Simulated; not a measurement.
CeRh$_{3}$ (Cu3Au type) was relaxed and computed twice (plane waves, PAW), once with PBE and once with r²SCAN.

```tsv
	run 1	run 2
cell	a = b = c = 4.031 Å, α = β = γ = 90.00°	a = 4.059 Å, b = 4.059 Å, c = 4.059 Å, α = 90.00°, β = 90.00°, γ = 90.00°
ΔH_f (eV/atom)	-0.66	-0.62
```

Which run used which functional?

Run 1 is r²SCAN, run 2 is PBE.

The 4f shell is in the valence, and the state reached may lie above the lowest one. Standing as an ambient phase not checked: CeRh3, Cu3Au type. All cells were relaxed under the symmetry of their starts (and spin orders); stability against distortions was not tested throughout. Rows with no word on spin ran without spin polarisation. No Hubbard U is applied. Scalar-relativistic: spin–orbit coupling is off unless named, which matters more the heavier the elements.

Potentials: the later of the program's two PAW sets.

The program is a plane-wave DFT code.

Formation energies count from the lowest solids of the elements computed at the same level, not from gases.
